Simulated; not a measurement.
HfSiO4:
```cif
data_Hf2O8Si2
_chemical_formula_sum 'Hf2 Si2 O8'
_space_group_name_H-M_alt 'P 1'
_space_group_IT_number 1
_cell_length_a 5.52914
_cell_length_b 5.52914
_cell_length_c 5.52914
_cell_angle_alpha 106.927
_cell_angle_beta 106.927
_cell_angle_gamma 114.688
loop_
_space_group_symop_operation_xyz
  'x, y, z'
loop_
_atom_site_label
_atom_site_type_symbol
_atom_site_fract_x
_atom_site_fract_y
_atom_site_fract_z
_atom_site_occupancy
Hf1 Hf 0.00000 0.00000 0.00000 1
Hf2 Hf 0.75000 0.25000 0.50000 1
Si1 Si 0.25000 0.75000 0.50000 1
Si2 Si 0.50000 0.50000 0.00000 1
O1 O 0.13331 0.31810 0.81522 1
O2 O 0.06810 0.75288 0.68478 1
O3 O 0.50288 0.31810 0.18478 1
O4 O 0.06810 0.38331 0.31522 1
O5 O 0.61669 0.93190 0.68478 1
O6 O 0.68190 0.86669 0.18478 1
O7 O 0.24712 0.93190 0.31522 1
O8 O 0.68190 0.49712 0.81522 1
```

Relaxed with PBEsol.

**Question.** Decompose the optical modes at the zone centre into irreducible representations, and say which are infrared and Raman allowed.

**Answer.** Point group 4/mmm: Γ_opt = 2A1g + A1u + A2g + 3A2u + 4B1g + B1u + B2g + 2B2u + 5Eg + 4Eu. Infrared: A2u, Eu. Raman: A1g, B1g, B2g, Eg.

**Question.** Assign frequencies (DFPT, the unnamed program at the PBEsol level (PAW); without the LO–TO term).

**Answer.** B1u 135, B1g 154, Eg 161, Eg 205, Eu 243, A2g 244, B2g 253, A2u 289, Eg 340, Eu 371, B1g 390, A1u 392, Eu 409, A1g 431, Eg 522, B2u 554, A2u 578, B1g 618, Eu 859, Eg 914, B2u 927, A1g 958, A2u 971, B1g 1007 cm⁻¹.

Subscripts of B labels follow the axes of the standard setting.

Space group I4_1/amd. The PBEsol relaxation kept the symmetry of its start. The run is not spin-polarised. Scalar-relativistic: spin–orbit coupling is off unless named, which matters more the heavier the elements.

Potentials: the earlier of the program's two PAW sets. The files were generated under PBE; for other functionals the program regenerates the frozen cores, and for LDA and PBEsol the local potential too.
